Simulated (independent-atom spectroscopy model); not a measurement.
Simulated: specular X-ray reflectivity by Parratt recursion with Névot-Croce roughness and Henke factors; no beam divergence or background; θ is the grazing angle of incidence, not 2θ. Photon energy 8047.8 eV (λ = 1.5406 Å).

Question: A film of Ta lies on InP (density 4.81 g/cm³, roughness 0.27 nm). What thickness, density and surface roughness give this curve?

(θ (°), log₁₀ R): (0.070, -0.01), (0.090, -0.01), (0.110, -0.02), (0.130, -0.02), (0.150, -0.02), (0.170, -0.03), (0.190, -0.03), (0.210, -0.03), (0.230, -0.04), (0.250, -0.04), (0.270, -0.04), (0.290, -0.05), (0.310, -0.05), (0.330, -0.06), (0.350, -0.07), (0.370, -0.08), (0.390, -0.08), (0.410, -0.10), (0.430, -0.11), (0.450, -0.13), (0.470, -0.17), (0.490, -0.24), (0.510, -0.38), (0.530, -0.57), (0.550, -0.73), (0.570, -0.88), (0.590, -0.99), (0.610, -1.13), (0.630, -1.15), (0.650, -1.38), (0.670, -1.30), (0.690, -1.44), (0.710, -1.63), (0.730, -1.48), (0.750, -1.67), (0.770, -1.85), (0.790, -1.65), (0.810, -1.81), (0.830, -2.08), (0.850, -1.83), (0.870, -1.89), (0.890, -2.26), (0.910, -2.07), (0.930, -1.96), (0.950, -2.29), (0.970, -2.38), (0.990, -2.10), (1.010, -2.22), (1.030, -2.63), (1.050, -2.36), (1.070, -2.23), (1.090, -2.54), (1.110, -2.75), (1.130, -2.38), (1.150, -2.41), (1.170, -2.86), (1.190, -2.74), (1.210, -2.46), (1.230, -2.63), (1.250, -3.09)

Answer: The curve was made with thickness 54 nm, density 16.3 g/cm³ and roughness 0.22 nm. In a fit the fringe spacing fixes the thickness, the fringe contrast, and the critical angle where the film's is the higher one, the density, and the decay at high angle the roughness. Three successive clear minima on this grid, from 1.03° to 1.17°, give λ/(2Δsin θ) ≈ 63 nm without a refraction correction.
